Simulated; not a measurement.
## From a trial cell to the properties of AcB in the WC-type structure

Level of theory: DFT, r²SCAN, scalar-relativistic, no spin polarisation; plane waves to 600 eV with PAW datasets, Γ-centred 10×10×10 mesh, 0.05 eV Gaussian smearing; PAW files: the program's generated set soft_2.

This is a trial structure made by placing the elements on a prototype's sites, so it needn't be the stable form.

The start:

```
Ac B
1.0
     3.95797    0.00000    0.00000
    -1.97899    3.42771    0.00000
     0.00000    0.00000    3.86279
Ac B
1 1
Direct
  0.00000 0.00000 0.00000
  0.66667 0.33333 0.50000
```

The first steps of the search for zero pressure:

```tsv
run	level	k-mesh	kind	V (Å³/atom)	P (GPa)	gap on the mesh (eV)
1	PBE	6×6×6	fixed cell	26.20	-1.8	metal
2	PBE	6×6×6	shape and atoms relaxed, volume fixed	26.20	-1.7	metal
```

(1) At which volume does r²SCAN reach zero pressure?

Answer:

(1) 25.29 Å³/atom, about 3.5 % under the start.

The steps that followed:

```tsv
run	level	k-mesh	kind	V (Å³/atom)	P (GPa)	E − E(final) (meV/atom)	gap on the mesh (eV)
3	PBE	6×6×6	shape and atoms relaxed, volume fixed	25.91	-1.8	–	metal
4	PBE	6×6×6	shape and atoms relaxed, volume fixed	24.62	0.7	–	metal
5	PBE	6×6×6	shape and atoms relaxed, volume fixed	24.97	0.0	–	metal
6	r²SCAN	10×10×10	shape and atoms relaxed, volume fixed	24.97	0.7	0.7	metal
7	r²SCAN	10×10×10	shape and atoms relaxed, volume fixed	25.09	0.5	0.3	metal
8	r²SCAN	10×10×10	shape and atoms relaxed, volume fixed	25.29	0.0	0.0	metal
```

Cell and atoms are those of this level's equilibrium.

The final structure (symmetry read at 0.01 Å). The structure is hexagonal, space group P-6m2 (No. 187). Conventional cell: a = 4.133 Å, b = 4.133 Å, c = 3.420 Å, α = 90.00°, β = 90.00°, γ = 120.00°. Around Ac (site symmetry -6m2) lie 6 B at 2.94 Å. B (site symmetry -6m2) has 6 Ac at 2.94 Å as nearest neighbours. (Neighbours are counted to 15 % beyond the shortest distance.)

- At the final geometry the gap, band path included, is zero (metallic).
- The equation of state gives B0 = 54 GPa and B0′ = 3.5.
- Against the elements' standard states, run alike and uncorrected, the formation energy is 0.66 eV/atom, so this structure is unstable against them at this level.
- The runs in the table took roughly 10 core-minutes.

Scalar-relativistic only: spin–orbit splittings of the heavy atoms' levels are missing.
